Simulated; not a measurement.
CsCl (CsCl type, Pm-3m) under volume change, PBE (plane waves, PAW), scaled uniformly.

```
V (Å³/atom)  E − E(relaxed) (meV/atom)  P (GPa)  gap on the k-mesh (eV)
-----------  -------------------------  -------  ----------------------
33.857                            16.4     1.72                    5.37
34.973                             6.8     1.04                    5.28
36.089                             1.6     0.47                    5.14
37.206                             0.0     0.00                    5.01
38.322                             1.4    -0.39                    4.88
39.438                             ___      ___                     ___
40.554                             ___      ___                     ___
```

Q: Complete the blanks.

A: 
- 40.554, E − E(relaxed) (meV/atom): 11.4
- 40.554, P (GPa): -1.00
- 40.554, gap on the k-mesh (eV): 4.66
- 39.438, E − E(relaxed) (meV/atom): 5.3
- 39.438, P (GPa): -0.72
- 39.438, gap on the k-mesh (eV): 4.77

Q: What does a third-order Birch–Murnaghan fit give for V₀, B₀ and B′?

A: V₀ = 37.21 Å³/atom, B₀ = 14.4 GPa, B′ = 5.1.

Symmetry was held in the PBE relaxation. Spin–orbit coupling is left out wherever it is not named.

Potentials: the later of the program's two PAW sets.
